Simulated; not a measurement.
Q: KLaS$_{2}$ in space group R-3m (No. 166; S on 6c, La on 3b, K on 3a) is relaxed with plane-wave PAW PBE. What lattice parameters of the conventional cell result?

A: a = 4.299 Å, c = 22.090 Å.

Q: Give the free coordinates with the occupied sites.

A: In one choice of origin and axes:

| atom | site | symmetry | x | y | z |
|---|---|---|---|---|---|
| S | 6c | 3m | 0.0000 | 0.0000 | 0.2359 |
| La | 3b | -3m | 0.0000 | 0.0000 | 0.5000 |
| K | 3a | -3m | 0.0000 | 0.0000 | 0.0000 |

Q: Is it a metal or does it have a gap at this level?

A: A gap of 2.69 eV, indirect.

The measured cell (COD 2105798, doi:10.1107/S2052520613034574; 300 K, pressure taken as ambient) has 28.79 Å³ per atom; the computed volume differs by 2.4 %, which includes thermal expansion and zero-point motion.

The workflow started from an entry of the Crystallography Open Database (COD, 300 K). Its standing as an ambient phase is unchecked. The cell was relaxed with PBE under the symmetry of its start; its stability against distortions is not shown here. Scalar-relativistic: spin–orbit coupling is off unless named, which matters more the heavier the elements.

Potentials: the later of the program's two PAW sets.
